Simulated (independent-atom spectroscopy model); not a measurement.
Calculated for a thin film: kinematic factor at the mean atomic weight, Rutherford cross section in the laboratory frame with L'Ecuyer screening, area = atoms × cross section. Energy loss, isotope splitting and nuclear resonances are left out, resolution is ideal, and atoms about as light as the ion give no peak. Conditions: 2 MeV ⁴He ions, scattering angle 120°.

Task: Which composition gives this spectrum?

| energy (keV) | relative intensity |
| --- | --- |
| 1555 | 7.6 |
| 1786 | 100.0 |

In this model the signal per atom, relative to the largest, is 0.228 for the peak at 1555, 1.00 for the peak at 1786.

A. TiPd
B. Ti₃Pd₅
C. Ti₂Pd₃
D. TiPd₃

Result: D. Assignments: 1555 Ti, 1786 Pd. Intensity over signal per atom gives Ti 7.6/0.228 ≈ 33, Pd 100.0/1.00 ≈ 100, in the ratio 1 : 3.
